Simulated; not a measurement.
BRh:
```cif
data_B2Rh2
_chemical_formula_sum 'B2 Rh2'
_space_group_name_H-M_alt 'P63/mmc'
_space_group_IT_number 194
_space_group_name_Hall '-P 6c 2c'
_cell_length_a 3.35938
_cell_length_b 3.35938
_cell_length_c 4.13274
_cell_angle_alpha 90.000
_cell_angle_beta 90.000
_cell_angle_gamma 120.000
loop_
_atom_site_label
_atom_site_type_symbol
_atom_site_symmetry_multiplicity
_atom_site_Wyckoff_symbol
_atom_site_fract_x
_atom_site_fract_y
_atom_site_fract_z
_atom_site_occupancy
B1 B 2 a 0.00000 0.00000 0.00000 1
Rh1 Rh 2 c 0.33333 0.66667 0.25000 1
```

This is the r²SCAN-relaxed structure.

Problem. All from r²SCAN (plane waves, PAW), unless another level is named. Give the electronic character.

Solution. metallic (no gap).

Problem. What about the density of states at the Fermi level?

Solution. 0.13 states/eV per atom (mean over ±0.08 eV).

Problem. What about the formation energy from the elements (no fitted shifts)?

Solution. -0.44 eV/atom.

Space group P6_3/mmc (NiAs type). The first step of the workflow began from a Materials Project structure, measured or hypothetical; the Crystallography Open Database copy checked does not list it. Whether it is the stable phase at ambient conditions was not checked. The r²SCAN relaxation kept the symmetry of its start; whether a distortion lowers the energy is not shown. No spin polarisation was allowed. The references are the lowest solids computed at this level, not always the standard phases. Scalar-relativistic: spin–orbit coupling is off unless named, which matters more the heavier the elements.

Potentials: the later of the program's two PAW sets.
